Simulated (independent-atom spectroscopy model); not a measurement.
## CaBe₁₃: electron backscattering and penetration

Material: CaBe₁₃, density 1.931 g/cm³ (from a DFT-relaxed cell). Monte Carlo simulation with 6000 electron tracks, free-atom Dirac elastic cross sections and the Joy-Luo stopping power; no straggling, secondaries or channelling.

Input settings:

```yaml
task: "sem"
elements: ["Ca", "Be"]
counts: [1, 13]
density: 1.931   # g/cm^3
beam_energy: [2, 7, 10]   # keV
tilt: 0   # deg
```

Beam tilt 0° from the normal.

```tsv
beam (keV)	backscatter coefficient	mean exit energy / beam energy	depth holding 99 % of tracks (nm)	median deposition depth (nm)	radius holding 90 % of exits (nm)
2	0.10	0.60	90	39	52
7	0.08	0.59	750	330	460
10	0.08	0.59	1400	610	860
```

Run: 0.57 s of CPU time on 1 thread of Intel(R) Xeon(R) Processor @ 2.60GHz (shared host), peak memory 0.87 GiB.
